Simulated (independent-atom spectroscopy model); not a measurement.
Computed as the mass-weighted sum of elemental attenuation coefficients from the Elam tables. Densities come from database cells, mostly DFT-relaxed, and some compounds are hypothetical. Photon energy 300 keV.

Problem. Order these materials by μ/ρ (cm²/g), smallest first.
A. ErCr₂Fe₁₀ (8.362 g/cm³)
B. HoFeO₃ (7.973 g/cm³)
C. NdDy₃ (7.818 g/cm³)
D. Li₃Mn₅O₁₀ (4.076 g/cm³)
E. Li₂PdF₆ (4.11 g/cm³)
F. Tb₂Co₇ (9.452 g/cm³)

Solution. D (0.1058), E (0.1233), A (0.1422), F (0.1705), B (0.2038), C (0.2472).
